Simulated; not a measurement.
Consider the following.

ScAg3:
```
ScAg3
1.0
    4.15765     0.00000     0.00000
    0.00000     4.15765     0.00000
    0.00000     0.00000     4.15765
Ag Sc
3 1
Direct
  0.00000   0.50000   0.50000
  0.50000   0.50000   0.00000
  0.50000   0.00000   0.50000
  0.00000   0.00000   0.00000
```

This is the PBEsol-relaxed structure.

Question: All from DFT-PBEsol with PAW potentials, unless another level is named. Predict the density of states at the Fermi level.

Answer: 0.76 states/eV per atom (mean over ±0.08 eV).

Question: And the formation energy from the elements (no fitted shifts)?

Answer: -0.11 eV/atom.

Question: And the gap with spin–orbit coupling?

Answer: none (metallic).

Space group Pm-3m (Cu3Au type). The start of the workflow was typed in or built on a structure type; neither database checked (COD, Materials Project) lists it. Whether it is the stable phase at ambient conditions was not checked. The cell was relaxed with PBEsol under the symmetry of its start; of distortions, only those at the zone centre were tested. The run is not spin-polarised. The references are the lowest solids computed at this level, not always the standard phases. Spin–orbit coupling is left out wherever it is not named.

Potentials: the earlier of the program's two PAW sets. The files were generated under PBE; for other functionals the program regenerates the frozen cores, and for LDA and PBEsol the local potential too.
